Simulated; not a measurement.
LaInHO$_{2}$ in space group P4/mmm (No. 123; La on 1d, In on 1a, O on 2f, H on 1b) under volume change, plane-wave PAW r²SCAN, shape and atoms relaxed at each volume.

| V (Å³/atom) | E − E(relaxed) (meV/atom) | P (GPa) |
|---|---|---|
| 12.607 | [?] | [?] |
| 13.023 | 17.9 | 7.28 |
| 13.438 | 4.3 | 3.37 |
| 13.854 | 0.0 | 0.00 |
| 14.270 | [?] | [?] |
| 14.685 | 15.1 | -5.60 |
| 15.101 | 32.6 | -7.84 |

### Question
Complete the blanks.

### Answer

- 14.270, E − E(relaxed) (meV/atom): 3.9
- 14.270, P (GPa): -2.96
- 12.607, E − E(relaxed) (meV/atom): 43.0
- 12.607, P (GPa): 12.26

### Question
What does a third-order Birch–Murnaghan fit give for V₀, B₀ and B′?

### Answer
V₀ = 13.84 Å³/atom, B₀ = 107 GPa, B′ = 4.1.

The start of the workflow was typed in or built on a structure type; neither database checked (COD, Materials Project) lists it. Its standing as an ambient phase is unchecked. Symmetry was held in the r²SCAN relaxation; whether a distortion lowers the energy is not shown. Spin–orbit coupling is left out wherever it is not named.

Potentials: the earlier of the program's two PAW sets. The files were generated under PBE; for other functionals the program regenerates the frozen cores, and for LDA and PBEsol the local potential too.
